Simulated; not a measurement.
Task: Monolayer Zr$_{2}$H$_{2}$NO$_{2}$ (M2XT2 MXene (fcc sites)-type, P-3m1 in the vacuum cell, 7 atoms) is relaxed with PBE in a plane-wave PAW code. What in-plane lattice and thickness result?

Result: a = 3.294 Å; 7.00 Å between the outermost nuclei.

Electronic character: metallic. Work function: 2.33 eV. Gap with spin–orbit coupling: none. Highest zone-centre frequency: 3517 cm^-1. Dynamical stability at Γ: no clearly imaginary mode.

The layer was typed in or built on a layer type; whether it exists free-standing was not checked. The cell was relaxed with PBE under the symmetry of its start. The workflow began spin-polarised and lost its moments. As this level gives no gap, phonon frequencies hold no LO–TO term and depend on the k-mesh and smearing (Fermi–Dirac, 0.1 eV here). Spin–orbit coupling is left out wherever it is not named.

Potentials: the later of the program's two PAW sets.
